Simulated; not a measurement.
SiO$_{2}$:
Space group P4₂/mnm (No. 136); a = b = 4.155 Å, c = 2.661 Å, α = β = γ = 90.00°

| atom | site | symmetry | x | y | z |
|---|---|---|---|---|---|
| Si | 2a | m.mm | 0.0000 | 0.0000 | 0.0000 |
| O | 4f | m.2m | 0.3056 | 0.3056 | 0.0000 |

Relaxed at zero pressure with the unnamed program at the LDA level (PAW).

Problem. The volume is lowered by 9 % and shape and atoms relax at that volume. What pressure results, and how do the axes share the change?

Solution. 36.5 GPa; a -3.5 %, b -3.5 %, c -2.3 %; the energy rises by 72 meV/atom.

Problem. The gap sampled on the k-mesh is 5.82 eV before. And after?

Solution. 6.63 eV.

Problem. Give the new structure.

Solution. 
Space group P4₂/mnm (No. 136); a = b = 4.0093 Å, c = 2.6010 Å, α = β = γ = 90.00°

```tsv
atom	site	symmetry	x	y	z
Si	2a	m.mm	0.0000	0.0000	0.0000
O	4f	m.2m	0.3028	0.3028	0.0000
```

The phase is kept; no other phase was compared at this pressure.

Space group P4_2/mnm (rutile). This is a known high-pressure phase of the composition, computed here at zero pressure and temperature. The LDA relaxation kept the symmetry of its start; phonons on a q-mesh show no instability.

Potentials: the earlier of the program's two PAW sets. The files were generated under PBE; for other functionals the program regenerates the frozen cores, and for LDA and PBEsol the local potential too.
